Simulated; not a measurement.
SiGe (wurtzite, P6_3mc) at seven volumes, r²SCAN in a plane-wave PAW code, shape and atoms relaxed at each. One row is withheld.

```
V (Å³/atom)  P (GPa)  gap on the k-mesh (eV)
-----------  -------  ----------------------
19.383          9.79                    0.50
20.022          5.99                    0.56
20.661          2.75                    0.61
21.300          0.00                    0.66
21.939         -2.33                    0.70
22.578         -4.31                    0.61
23.217             ?                       ?
```

Problem. Fit the shown pressures and predict the withheld one.

Solution. P = (3/2)B₀(x^(7/2) − x^(5/2))[1 + (3/4)(B′ − 4)(x − 1)] with x = (V₀/V)^(2/3). Least squares on the six rows gives V₀ = 21.301 Å³/atom, B₀ = 84.2 GPa, B′ = 4.41. At V = 23.217, x = 0.9442 and P = -6.00 GPa. The run itself gave -5.98 GPa.

Problem. Do the same for the gap.

Solution. A parabola in y = ln(V/V₀) gives E_g = 0.66 + (0.5)y + (-14)y² eV; at y = 0.0861 that is 0.59 eV. The run gave 0.52 eV, so one smooth curve does not hold; the edges may move to other bands or points.

The cell is a constructed one: a structure type filled with these elements; the Crystallography Open Database copy checked does not list it. Whether it is the stable phase at ambient conditions was not checked. Symmetry was held in the r²SCAN relaxation; whether a distortion lowers the energy is not shown. Spin–orbit coupling is left out wherever it is not named.

Potentials: the later of the program's two PAW sets.
